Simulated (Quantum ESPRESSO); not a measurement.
Field gradients of TlIO3 from the PAW reconstruction of the field gradient on a scalar-relativistic PBE ground state (a modified build of Quantum ESPRESSO, JTH datasets), 22.5 Ha, k-mesh 5×5×5 through Γ:

```
TlIO3
1.0
    3.15079     1.81911     2.65543
   -3.15079     1.81911     2.65543
    0.00000    -3.63822     2.65543
Tl I O
1 1 3
Direct
  0.00875   0.00875   0.00875
  0.50186   0.50186   0.50186
  0.90328   0.46189   0.46189
  0.46189   0.90328   0.46189
  0.46189   0.46189   0.90328
```
The geometry is a computed Materials Project entry, not a measured one. It is TlIO3 in R3m; whether this form has been observed was not checked. Stability against distortions was not tested. Forces on the atoms reach 3.19 eV/Å at this level.

Vzz is the sum of three terms, each taken along its main axis: the smooth valence density, the ions (nucleus and frozen core) with the augmentation charges of all other spheres, and the all-electron minus smooth density in the atom's own sphere. The split hangs on the datasets.  Cores are frozen. Against all-electron runs on small test molecules, this scheme's |Vzz| missed by −2 to +6 % on O. Tl, I had no test against all-electron runs. Spin–orbit coupling is left out, a limit on Tl, I.

| site | smooth valence density | ions and other spheres | own sphere | Vzz (a.u.) |
|---|---|---|---|---|
| Tl (atom 1) | 0.014 | -0.014 | (withheld) | (withheld) |
| I (atom 2) | 0.041 | -0.102 | (withheld) | (withheld) |
| O (atoms 3, 4, 5) | -0.082 | 0.478 | (withheld) | (withheld) |

Problem. Fill in the missing entries.

Solution. 
- Tl (atom 1), own sphere: -0.046
- Tl (atom 1), Vzz (a.u.): -0.046
- I (atom 2), own sphere: -5.654
- I (atom 2), Vzz (a.u.): -5.714
- O (atoms 3, 4, 5), own sphere: 1.110
- O (atoms 3, 4, 5), Vzz (a.u.): 1.506
